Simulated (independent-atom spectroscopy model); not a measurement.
**X-ray reflectivity of SrTiO₃ / LiF / MgO**

Model calculation of the specular X-ray reflectivity by Parratt recursion with Névot-Croce roughness and Henke factors; no beam divergence or background; θ is the grazing angle of incidence, not 2θ. Photon energy 8047.8 eV; layers from the top.

```csv
layer,density (g/cm³),thickness (nm),roughness of its top (nm)
SrTiO₃,4.83,8.31,0.57
LiF,2.35,21.9,0.82
MgO,3.58,substrate,0.59
```

```csv
θ (°),log₁₀ R
0.08,-0.01
0.11,-0.02
0.14,-0.02
0.17,-0.03
0.2,-0.04
0.23,-0.07
0.26,-0.05
0.29,-0.35
0.32,-0.77
0.35,-0.65
0.38,-0.74
0.41,-1.06
0.44,-1.49
0.47,-1.58
0.5,-1.62
0.53,-1.93
0.56,-2.70
0.59,-3.01
0.62,-2.59
0.65,-2.71
0.68,-3.17
0.71,-2.90
0.74,-2.56
0.77,-2.52
0.8,-2.71
0.83,-2.98
0.86,-2.95
0.89,-2.83
0.92,-2.89
0.95,-3.18
0.98,-3.65
1.01,-3.71
1.04,-3.55
1.07,-3.68
1.1,-4.23
1.13,-4.51
1.16,-3.94
1.19,-3.79
1.22,-3.95
1.25,-4.24
```

The reflectivity stays below one half from 0.29° on. Away from its ends the grid shows 7 minima deeper than 0.02 in log₁₀ R, and log₁₀ R is -4.2 at 1.25°.
